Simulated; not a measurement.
## How far is this Sm₂F from the hull?

All numbers below come from DFT PBE, scalar-relativistic, plane waves, PAW, and for the lanthanide a 4f-in-core norm-conserving potential. All cells share a 690 eV cutoff and Γ-centred k meshes spaced at most about 0.3 Å⁻¹ (about 0.25 or finer for metals, 2π included). No spin polarisation.

Formation energies are uncorrected and refer to the elements' standard structures at the same level (F₂ as a molecule).

These are static total energies at zero pressure. In Sm2F P-4m2 an odd number of valence electrons (the lanthanide is held trivalent, its 4f shell in the core) allows no gap without spin; another valence of the lanthanide, a larger cell or a magnetic state could open one.

The competitors are the elements and 1 reference phase of this chemical system (from databases or known types: SmF3), relaxed at the same level; other known phases may be missing.

The candidate was reached from: HoSb2 type (C222), changed on relaxing.

```yaml
crystal:
  lattice:
    - [3.81297, 0.00000, 0.00000]
    - [0.00000, 3.81297, 0.00000]
    - [0.00000, 0.00000, 5.62208]
  atoms:
    - { symbol: Sm, position: [0.00000, 0.50000, 0.25113] }
    - { symbol: Sm, position: [0.50000, 0.00000, 0.74887] }
    - { symbol: F, position: [0.00000, 0.00000, 0.00000] }
```

The lowest competing mixture at this composition:

```csv
phase,space group,source,share of atoms,ΔE_f (eV/atom)
Sm,-,element,0.5556,0.000
SmF3,Pnma (No. 62),Materials Project,0.4444,-4.108
```

Q: What are the hull's energy here, the candidate's formation energy and its margin?

A: The hull lies at -1.826 eV/atom, the weighted sum of the last column. The candidate has -1.577 eV/atom, which is 0.25 eV/atom above it. The candidate matches no cell in the subsets of the Crystallography Open Database and the Materials Project at hand. The margin is far too high for a likely synthesis.

The lanthanide is trivalent by construction, without f bands, f moments or other valences. The reference runs of the other elements, and any phases without the lanthanide, used 420 eV, which shifts energies against them by under 10 meV/atom. The lanthanide's reference is the lowest of its hcp, dhcp and fcc cells.
